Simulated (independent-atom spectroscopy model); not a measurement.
# X-ray reflectivity of Sn / MgO

Model calculation of the specular X-ray reflectivity by Parratt recursion with Névot-Croce roughness and Henke factors; no beam divergence or background; θ is the grazing angle of incidence, not 2θ. Photon energy 10000 eV; layers from the top.

```
layer  density (g/cm³)  thickness (nm)  roughness of its top (nm)
   Sn             6.75            8.67                       0.22
  MgO             3.58       substrate                       0.79
```

(θ (°), log₁₀ R): (0.100, -0.03), (0.150, -0.04), (0.200, -0.07), (0.250, -0.31), (0.300, -0.59), (0.350, -0.95), (0.400, -1.42), (0.450, -1.98), (0.500, -2.41), (0.550, -2.43), (0.600, -2.38), (0.650, -2.42), (0.700, -2.57), (0.750, -2.79), (0.800, -3.07), (0.850, -3.31), (0.900, -3.40), (0.950, -3.39), (1.000, -3.38), (1.050, -3.43), (1.100, -3.54), (1.150, -3.69), (1.200, -3.85), (1.250, -3.97), (1.300, -4.03), (1.350, -4.06), (1.400, -4.08), (1.450, -4.14), (1.500, -4.22), (1.550, -4.31), (1.600, -4.40), (1.650, -4.48), (1.700, -4.54), (1.750, -4.59), (1.800, -4.63), (1.850, -4.69), (1.900, -4.75), (1.950, -4.81), (2.000, -4.88), (2.050, -4.94)

The reflectivity stays below one half from 0.25° on. Away from its ends the grid shows 2 minima deeper than 0.02 in log₁₀ R, and log₁₀ R is -4.9 at 2.05°.
